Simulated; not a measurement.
TiPbO$_{3}$ (cubic perovskite, Pm-3m) at seven volumes, HSE06 (plane waves, PAW), scaled uniformly. One row is withheld.

```tsv
V (Å³/atom)	P (GPa)
10.986	?
11.349	13.99
11.711	6.43
12.073	-0.01
12.435	-5.48
12.797	-10.14
13.160	-14.10
```

Question: Fit the shown pressures and predict the withheld one.

Answer: P = (3/2)B₀(x^(7/2) − x^(5/2))[1 + (3/4)(B′ − 4)(x − 1)] with x = (V₀/V)^(2/3). Least squares on the six rows gives V₀ = 12.072 Å³/atom, B₀ = 198 GPa, B′ = 4.40. At V = 10.986, x = 1.0649 and P = 22.98 GPa. The run itself gave 22.89 GPa.

This is a known high-temperature phase of the composition, computed here at zero pressure and temperature. The cell was relaxed with HSE06 under the symmetry of its start; whether a distortion lowers the energy is not shown. No spin polarisation was allowed. Spin–orbit coupling is left out wherever it is not named.

Potentials: the earlier of the program's two PAW sets.
